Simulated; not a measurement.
**A decomposition energy, worked out: SiW3**

The calculation used an electronic-structure code, DFT PBE, scalar-relativistic, plane waves, PAW. Settings: cutoff 420 eV, Γ-centred meshes spaced at most about 0.3 Å⁻¹, and about 0.25 Å⁻¹ or finer for metals (2π included), Gaussian smearing. No spin polarisation.

Formation energies are uncorrected and refer to the elements' standard structures at the same level.

All energies are static (0 K, no zero-point motion). These runs have no spin–orbit coupling, which can matter for W.

A trial structure of SiW3 (reached from: VW3 type (Fm-3m); relaxed: space group Fm-3m (No. 225), a = 6.243 Å) has a formation energy of 0.188 eV/atom. At its composition the lowest mixture among the elements and 1 reference phase computed alike (others may be missing) consists of these:

| phase | source | ΔE_f (eV/atom) |
| --- | --- | --- |
| W (solid) | element | 0.000 |
| Si2W (I4/mmm) | Materials Project | -0.339 |

Problem. Write the balanced decomposition and find its energy per atom, per formula unit and per mole of formula units.

Solution. Balancing Si and W gives 2 SiW3 → 5 W + Si2W. The left side holds 8 atoms, and the products take 5/8 (W) and 3/8 (Si2W) of them. The mixture therefore lies at 5/8 × (0.000) + 3/8 × (-0.339) = -0.127 eV/atom. The reaction energy is -0.127 − (0.188) = -0.315 eV/atom. Times 4 atoms that is -1.260 eV per SiW3, and times 96.485 it is -122 kJ per mole of SiW3. Decomposition is downhill, so the trial structure is unstable against this mixture.
